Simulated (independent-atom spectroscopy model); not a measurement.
Simulated ion backscattering from a thin film (Rutherford cross sections with L'Ecuyer screening, mean atomic weights, no energy loss or resonances); ideal resolution, and atoms about as light as the ion give no peak. Conditions: 0.1 MeV ¹H ions, scattering angle 160°.

Problem. Which composition gives this spectrum?

```csv
energy (keV),relative intensity
87.0,33.8
93.6,79.2
95.7,100.0
```

In this model the signal per atom, relative to the largest, is 0.135 for the peak at 87.0, 0.528 for the peak at 93.6, 1.00 for the peak at 95.7.

A. Y₂Si₅Ni₃
B. YSiNi
C. Y₃Si₃Ni
D. YSi₃Ni

Solution. A. Assignments: 87.0 Si, 93.6 Ni, 95.7 Y. Intensity over signal per atom gives Si 33.8/0.135 ≈ 250, Ni 79.2/0.528 ≈ 150, Y 100.0/1.00 ≈ 100, in the ratio 5 : 3 : 2.
